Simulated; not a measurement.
# Al2GaN3 and its competing phases

Method: DFT PBE, scalar-relativistic, plane waves, PAW. Settings: cutoff 420 eV, Γ-centred meshes spaced at most about 0.3 Å⁻¹, and about 0.25 Å⁻¹ or finer for metals (2π included), Gaussian smearing. Spin is collinear in cells that carry moments; the others ran without spin or lost their moments.

The zero of energy is the elements' standard structures at the same level (N₂ as a molecule); no fitted shifts are applied.

These are static total energies at zero pressure. Another magnetic order may lie lower.

The competitors are the elements and 8 reference phases of this chemical system (from databases or known types: Al2GaN3, Al3Ga, Al3GaN4, AlGa3, AlGa3N4, AlGaN2, AlN, GaN), relaxed at the same level; other known phases may be missing.

The candidate was reached from: random cell.

```
Al Ga N
1.0
     3.75839    0.00000    0.00000
    -1.87919    3.25486    0.00000
     0.00000    0.00000    6.36829
Al Ga N
2 1 3
Cartesian
  0.0000 2.1699 3.1841
  1.8792 1.0850 0.0000
  0.0000 0.0000 3.1841
  1.8792 1.0850 1.9668
  1.8792 1.0850 4.4015
  0.0000 0.0000 0.0000
```

Task: Where does it stand against these competitors?

Result: Not stable. Its formation energy is 1.130 eV/atom. The lowest competing mixture at this composition is this:

```
phase       space group             source  share of atoms  ΔE_f (eV/atom)
  AlN  P6_3mc (No. 186)                COD          0.6667          -1.368
  GaN  P6_3mc (No. 186)  Materials Project          0.3333          -0.443
```

The mixture lies at -1.060 eV/atom, and the candidate lies 2.19 eV/atom above it. The candidate matches no cell in the subsets of the Crystallography Open Database and the Materials Project at hand. The margin is far too high for a likely synthesis. It carries parallel moments up to 0.4 μB.
